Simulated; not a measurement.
**LaCl: 20 steps of 2.0 fs from 800 K**

Computed with DFT, r2SCAN, all-electron LAPW, scalar-relativistic.

Command: `dft run input.yaml --threads 2 --pin off --max-ram 6144MiB --backend cpu --events-out ev --progress --plain --runs-dir out` The run took 29 min on 2 threads of Arm Neoverse V2, on a shared host, peak memory 0.92 GiB.

```yaml
crystal:
  lattice:
    - [2.0513, 1.1843186072, 9.1986666667]
    - [-2.0513, 1.1843186072, 9.1986666667]
    - [0.0, -2.3686372144, 9.1986666667]
  atoms:
    - { symbol: La, position: [0.22101, 0.22101, 0.22101] }
    - { symbol: La, position: [0.77899, 0.77899, 0.77899] }
    - { symbol: Cl, position: [0.3843, 0.3843, 0.3843] }
    - { symbol: Cl, position: [0.6157, 0.6157, 0.6157] }
kpoints:
  mp_grid: { grid: [5, 5, 5] }
scf:
  occupations: { method: fermi_dirac, width: 0.08 }
hamiltonian:
  xc: r2scan
  pseudopotentials: { kind: all_electron, lapw: { basis_error: 0.001 } }
output:
  forces: true
  stress: true
md:
  timestep: 2.0
  n_steps: 20
  ensemble: nve
  temperature: 800
  initial_velocities: maxwell_boltzmann
  seed: 139882
```

No spin–orbit coupling, which matters for the heavy atoms here.

The cell comes from COD entry 4344186, which wasn't checked; take it as a given geometry.

Each frame lists Cartesian positions (Å) and forces (eV/Å). Free energies count from the first step, -487405.4010 eV.

Step 0 (t = 0.0 fs): E = 0.0 meV, T = 800 K, conserved energy 0.0 meV

```
La    0.0000    0.0000    6.0990     0.000   0.000  -0.207
La    0.0000    0.0000   21.4970     0.000   0.000   0.207
Cl    0.0000    0.0000   10.6051     0.000   0.000  -0.117
Cl    0.0000    0.0000   16.9909     0.000   0.000   0.117
```

Step 1 (t = 2.0 fs): E = +3.5 meV, T = 791 K, conserved energy 0.0 meV

```
La   -0.0027   -0.0020    6.0974     0.023   0.015  -0.235
La    0.0050    0.0015   21.4962    -0.043  -0.011   0.280
Cl   -0.0139   -0.0023   10.6204     0.037   0.009  -0.196
Cl    0.0048    0.0044   16.9848    -0.017  -0.012   0.151
```

Step 2 (t = 4.0 fs): E = +9.3 meV, T = 776 K, conserved energy 0.0 meV

```
La   -0.0054   -0.0040    6.0958     0.046   0.030  -0.262
La    0.0101    0.0029   21.4956    -0.089  -0.025   0.354
Cl   -0.0277   -0.0046   10.6354     0.078   0.020  -0.276
Cl    0.0095    0.0088   16.9790    -0.034  -0.025   0.183
```

Step 3 (t = 6.0 fs): E = +17.5 meV, T = 755 K, conserved energy 0.0 meV

```
La   -0.0081   -0.0060    6.0940     0.071   0.045  -0.288
La    0.0151    0.0044   21.4950    -0.140  -0.041   0.428
Cl   -0.0415   -0.0069   10.6501     0.122   0.034  -0.355
Cl    0.0143    0.0131   16.9733    -0.052  -0.038   0.215
```

Step 4 (t = 8.0 fs):

```
La   -0.0108   -0.0079    6.0922
La    0.0200    0.0058   21.4945
Cl   -0.0551   -0.0092   10.6644
Cl    0.0189    0.0175   16.9678
```

Step 5 (t = 10.0 fs): E = +40.5 meV, T = 696 K, conserved energy 0.0 meV

```
La   -0.0134   -0.0099    6.0903     0.122   0.076  -0.333
La    0.0249    0.0072   21.4942    -0.252  -0.082   0.574
Cl   -0.0686   -0.0113   10.6782     0.220   0.071  -0.514
Cl    0.0235    0.0217   16.9627    -0.090  -0.064   0.273
```

Step 6 (t = 12.0 fs): E = +54.9 meV, T = 659 K, conserved energy 0.0 meV

```
La   -0.0161   -0.0118    6.0884     0.148   0.091  -0.353
La    0.0298    0.0086   21.4940    -0.313  -0.107   0.645
Cl   -0.0818   -0.0135   10.6915     0.275   0.093  -0.591
Cl    0.0280    0.0259   16.9578    -0.109  -0.078   0.299
```

Step 7 (t = 14.0 fs): E = +70.9 meV, T = 618 K, conserved energy 0.0 meV

```
La   -0.0186   -0.0137    6.0863     0.174   0.106  -0.370
La    0.0345    0.0100   21.4940    -0.378  -0.134   0.714
Cl   -0.0947   -0.0155   10.7042     0.333   0.118  -0.668
Cl    0.0324    0.0300   16.9533    -0.129  -0.091   0.323
```

Step 8 (t = 16.0 fs): E = +87.8 meV, T = 573 K, conserved energy +0.1 meV

```
La   -0.0212   -0.0156    6.0841     0.200   0.122  -0.384
La    0.0392    0.0113   21.4943    -0.445  -0.164   0.780
Cl   -0.1073   -0.0174   10.7161     0.393   0.146  -0.741
Cl    0.0366    0.0340   16.9491    -0.148  -0.104   0.345
```

Step 9 (t = 18.0 fs): E = +106.2 meV, T = 526 K, conserved energy +0.1 meV

```
La   -0.0236   -0.0174    6.0818     0.226   0.136  -0.394
La    0.0437    0.0126   21.4947    -0.513  -0.196   0.842
Cl   -0.1194   -0.0191   10.7272     0.455   0.176  -0.812
Cl    0.0407    0.0379   16.9452    -0.168  -0.116   0.365
```

Step 10 (t = 20.0 fs): E = +125.2 meV, T = 477 K, conserved energy +0.1 meV

```
La   -0.0260   -0.0192    6.0794     0.251   0.150  -0.402
La    0.0481    0.0138   21.4953    -0.583  -0.229   0.901
Cl   -0.1310   -0.0206   10.7374     0.519   0.207  -0.880
Cl    0.0446    0.0417   16.9418    -0.186  -0.129   0.382
```

Step 11 (t = 22.0 fs): E = +144.3 meV, T = 428 K, conserved energy +0.1 meV

```
La   -0.0284   -0.0210    6.0769     0.275   0.164  -0.406
La    0.0523    0.0150   21.4963    -0.652  -0.263   0.955
Cl   -0.1421   -0.0219   10.7467     0.582   0.240  -0.944
Cl    0.0483    0.0453   16.9388    -0.204  -0.140   0.396
```

Step 12 (t = 24.0 fs): E = +163.1 meV, T = 379 K, conserved energy +0.2 meV

```
La   -0.0306   -0.0227    6.0743     0.298   0.176  -0.407
La    0.0563    0.0161   21.4974    -0.720  -0.298   1.003
Cl   -0.1525   -0.0230   10.7549     0.644   0.273  -1.002
Cl    0.0518    0.0488   16.9362    -0.221  -0.151   0.406
```

Step 13 (t = 26.0 fs): E = +180.9 meV, T = 334 K, conserved energy +0.2 meV

```
La   -0.0328   -0.0243    6.0715     0.319   0.188  -0.403
La    0.0602    0.0171   21.4989    -0.785  -0.332   1.044
Cl   -0.1622   -0.0237   10.7621     0.703   0.305  -1.055
Cl    0.0550    0.0521   16.9341    -0.238  -0.162   0.414
```

Step 14 (t = 28.0 fs): E = +197.4 meV, T = 291 K, conserved energy +0.2 meV

```
La   -0.0349   -0.0259    6.0687     0.339   0.199  -0.396
La    0.0638    0.0180   21.5006    -0.845  -0.364   1.078
Cl   -0.1712   -0.0241   10.7681     0.759   0.336  -1.099
Cl    0.0580    0.0552   16.9324    -0.252  -0.171   0.418
```

Step 15 (t = 30.0 fs): E = +211.8 meV, T = 254 K, conserved energy +0.3 meV

```
La   -0.0369   -0.0275    6.0657     0.357   0.209  -0.385
La    0.0672    0.0188   21.5027    -0.900  -0.393   1.104
Cl   -0.1793   -0.0242   10.7729     0.808   0.364  -1.136
Cl    0.0606    0.0582   16.9312    -0.266  -0.180   0.418
```

Step 16 (t = 32.0 fs): E = +223.7 meV, T = 224 K, conserved energy +0.3 meV

```
La   -0.0388   -0.0290    6.0627     0.374   0.217  -0.370
La    0.0703    0.0195   21.5050    -0.947  -0.418   1.119
Cl   -0.1866   -0.0238   10.7764     0.851   0.388  -1.164
Cl    0.0631    0.0609   16.9304    -0.278  -0.187   0.414
```

Step 17 (t = 34.0 fs): E = +232.7 meV, T = 201 K, conserved energy +0.3 meV

```
La   -0.0406   -0.0304    6.0595     0.388   0.225  -0.351
La    0.0732    0.0201   21.5077    -0.986  -0.438   1.125
Cl   -0.1929   -0.0231   10.7787     0.886   0.408  -1.181
Cl    0.0652    0.0635   16.9301    -0.288  -0.194   0.407
```

Step 18 (t = 36.0 fs): E = +238.4 meV, T = 186 K, conserved energy +0.3 meV

```
La   -0.0423   -0.0318    6.0562     0.400   0.231  -0.327
La    0.0758    0.0206   21.5107    -1.014  -0.453   1.118
Cl   -0.1983   -0.0219   10.7797     0.911   0.422  -1.187
Cl    0.0669    0.0658   16.9302    -0.297  -0.199   0.395
```

Step 19 (t = 38.0 fs): E = +240.9 meV, T = 180 K, conserved energy +0.3 meV

```
La   -0.0439   -0.0331    6.0529     0.411   0.236  -0.299
La    0.0781    0.0209   21.5140    -1.033  -0.462   1.100
Cl   -0.2027   -0.0202   10.7795     0.926   0.430  -1.181
Cl    0.0684    0.0680   16.9307    -0.304  -0.204   0.380
```

Step 20 (t = 40.0 fs): E = +239.8 meV, T = 182 K, conserved energy +0.3 meV

```
La   -0.0453   -0.0344    6.0494     0.419   0.239  -0.267
La    0.0801    0.0212   21.5176    -1.041  -0.464   1.069
Cl   -0.2060   -0.0181   10.7779     0.931   0.432  -1.163
Cl    0.0695    0.0699   16.9317    -0.309  -0.207   0.360
```

Task: Give the energy and forces of step 4.

Result: E = +28.1 meV, T = 728 K, conserved energy 0.0 meV
```
La   -0.0108   -0.0079    6.0922     0.096   0.060  -0.312
La    0.0200    0.0058   21.4945    -0.194  -0.060   0.502
Cl   -0.0551   -0.0092   10.6644     0.169   0.051  -0.435
Cl    0.0189    0.0175   16.9678    -0.071  -0.051   0.244
```

Task: What is the mean temperature over the last 11 frames?

Result: 285 K; so short a run of so small a cell isn't equilibrated.
